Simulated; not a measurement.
ScPd₃N (anti-perovskite, Pm-3m), the unnamed program at the r²SCAN level (PAW), all energies at zero smearing, with the estimated change up to a 700 eV cutoff added, with one set of potentials and settings (totals compare only within such a set). Cell of 5 atoms (1 Sc, 3 Pd, 1 N): -23483.976 eV.

```csv
element,reference phase,E (eV/atom)
Sc,"P6_3/mmc, 2 atoms in the cell",-2140.5631
Pd,"Fm-3m, 1 atoms in the cell",-6985.7628
N,"Pa-3, 8 atoms in the cell",-384.8341
```

Formation energy per atom, worked out: (-23483.976 − 1×(-2140.5631) − 3×(-6985.7628) − 1×(-384.8341))/5 = -0.258 eV/atom (-25 kJ per mol of atoms), at 0 K, without zero-point energy or fitted corrections.

The start of the workflow was typed in or built on a structure type; neither database checked (COD, Materials Project) lists it. Whether it is the stable phase at ambient conditions was not checked. The cell was relaxed with r²SCAN under the symmetry of its start; its stability against distortions is not shown here. No spin polarisation was allowed. The references are the lowest solids computed at this level, not always the standard phases (solids in place of the gases).

Potentials: the earlier of the program's two PAW sets. The files were generated under PBE; for other functionals the program regenerates the frozen cores, and for LDA and PBEsol the local potential too.
